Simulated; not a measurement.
Simulated powder pattern, neutron, λ = 1.5401 Å (kinematic, ideal powder, no thermal factors, coherent scattering alone; the 30 strongest lines at most, above 1 %, up to 2θ = 90°):

```json
[
 {"2θ (°)": "30.00", "d (Å)": "2.975", "I/Imax (%)": "65"},
 {"2θ (°)": "30.20", "d (Å)": "2.956", "I/Imax (%)": "34"},
 {"2θ (°)": "32.66", "d (Å)": "2.738", "I/Imax (%)": "65"},
 {"2θ (°)": "34.26", "d (Å)": "2.614", "I/Imax (%)": "57"},
 {"2θ (°)": "34.44", "d (Å)": "2.601", "I/Imax (%)": "27"},
 {"2θ (°)": "44.94", "d (Å)": "2.015", "I/Imax (%)": "35"},
 {"2θ (°)": "45.08", "d (Å)": "2.009", "I/Imax (%)": "19"},
 {"2θ (°)": "53.15", "d (Å)": "1.721", "I/Imax (%)": "48"},
 {"2θ (°)": "53.52", "d (Å)": "1.710", "I/Imax (%)": "95"},
 {"2θ (°)": "59.32", "d (Å)": "1.556", "I/Imax (%)": "100"},
 {"2θ (°)": "59.44", "d (Å)": "1.553", "I/Imax (%)": "49"},
 {"2θ (°)": "62.36", "d (Å)": "1.487", "I/Imax (%)": "20"},
 {"2θ (°)": "62.80", "d (Å)": "1.478", "I/Imax (%)": "8.5"},
 {"2θ (°)": "63.80", "d (Å)": "1.457", "I/Imax (%)": "41"},
 {"2θ (°)": "64.13", "d (Å)": "1.451", "I/Imax (%)": "82"},
 {"2θ (°)": "64.89", "d (Å)": "1.435", "I/Imax (%)": "19"},
 {"2θ (°)": "65.32", "d (Å)": "1.427", "I/Imax (%)": "9.9"},
 {"2θ (°)": "68.44", "d (Å)": "1.369", "I/Imax (%)": "2.0"},
 {"2θ (°)": "72.19", "d (Å)": "1.307", "I/Imax (%)": "18"},
 {"2θ (°)": "72.60", "d (Å)": "1.301", "I/Imax (%)": "7.9"},
 {"2θ (°)": "76.50", "d (Å)": "1.244", "I/Imax (%)": "1.6"},
 {"2θ (°)": "76.60", "d (Å)": "1.242", "I/Imax (%)": "1.0"},
 {"2θ (°)": "83.79", "d (Å)": "1.153", "I/Imax (%)": "63"},
 {"2θ (°)": "84.19", "d (Å)": "1.149", "I/Imax (%)": "32"},
 {"2θ (°)": "86.25", "d (Å)": "1.126", "I/Imax (%)": "12"},
 {"2θ (°)": "86.74", "d (Å)": "1.121", "I/Imax (%)": "11"},
 {"2θ (°)": "87.04", "d (Å)": "1.118", "I/Imax (%)": "14"},
 {"2θ (°)": "88.52", "d (Å)": "1.103", "I/Imax (%)": "13"},
 {"2θ (°)": "89.01", "d (Å)": "1.099", "I/Imax (%)": "14"},
 {"2θ (°)": "89.30", "d (Å)": "1.096", "I/Imax (%)": "12"}
]
```

The pattern belongs to a structure relaxed with PBEsol (plane waves, PAW).

Pick the material that matches.
A) MgSnN2, Pna2_1 (Mg on 4a, Sn on 4a, N on 4a, N on 4a)
B) MgGa2O4, spinel
C) InN, wurtzite
D) InN, P6_3mc (In on 2a, In on 2b, N on 2a, N on 2b)

A, MgSnN2, Pna2_1 (Mg on 4a, Sn on 4a, N on 4a, N on 4a)

Give the lattice parameters.

a = 5.912 Å, b = 6.885 Å, c = 5.477 Å.

Symmetry was held in the PBEsol relaxation. Scalar-relativistic: spin–orbit coupling is off unless named, which matters more the heavier the elements.

Potentials: the later of the program's two PAW sets.
